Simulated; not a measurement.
Ce:
```
CELL_PARAMETERS angstrom
      2.79952     1.61954     0.00000
     -2.79952     1.61954     0.00000
     -1.86978     0.00000     2.64491
ATOMIC_POSITIONS crystal
  Ce 0.00000 0.00000 0.50000
```

Relaxed with PBEsol.

Q: Which orbitals make up the states near the Fermi level at the PBEsol level (PAW)?

A: Within 0.5 eV of the Fermi level: Ce 4f 81 %, Ce 5d 15 %. Projections are on Löwdin-orthogonalised atomic valence shells; empty p or d shells of many metals are not among them.

Q: Tabulate the density of states.

A: States/eV per cell of 1 atom, in 0.25 eV bins, energy from the Fermi level.

| E (eV) | total | Ce 4f | Ce 5d | Ce 6s |
|---|---|---|---|---|
| -3.45 | 0.00 | 0.00 | 0.00 | 0.00 |
| -3.20 | 0.07 | 0.00 | 0.06 | 0.00 |
| -2.95 | 0.17 | 0.00 | 0.16 | 0.00 |
| -2.70 | 0.28 | 0.01 | 0.25 | 0.01 |
| -2.45 | 0.50 | 0.02 | 0.44 | 0.02 |
| -2.20 | 0.77 | 0.05 | 0.64 | 0.04 |
| -1.95 | 1.15 | 0.10 | 0.91 | 0.07 |
| -1.70 | 1.70 | 0.20 | 1.27 | 0.11 |
| -1.45 | 2.33 | 0.38 | 1.63 | 0.16 |
| -1.20 | 1.76 | 0.40 | 1.13 | 0.12 |
| -0.95 | 1.13 | 0.33 | 0.67 | 0.06 |
| -0.70 | 1.83 | 0.76 | 0.92 | 0.06 |
| -0.45 | 2.31 | 1.18 | 0.95 | 0.08 |
| -0.20 | 1.50 | 0.88 | 0.50 | 0.05 |
| 0.05 | 2.56 | 1.83 | 0.52 | 0.13 |
| 0.30 | 4.87 | 4.28 | 0.43 | 0.09 |
| 0.55 | 12.33 | 11.67 | 0.57 | 0.03 |
| 0.80 | 14.25 | 13.03 | 0.99 | 0.11 |
| 1.05 | 13.03 | 12.34 | 0.57 | 0.07 |

Space group I4/mmm (nearly fcc (Cu type)). The cell lies within 0.08 Å of space group Fm-3m (fcc (Cu type)), so the lower symmetry may be a remainder of the relaxation. The PBEsol relaxation kept the symmetry of its start. No spin polarisation was allowed. The 4f shell is in the valence. No Hubbard U is applied. Scalar-relativistic: spin–orbit coupling is off unless named, which matters more the heavier the elements.

Potentials: the later of the program's two PAW sets.
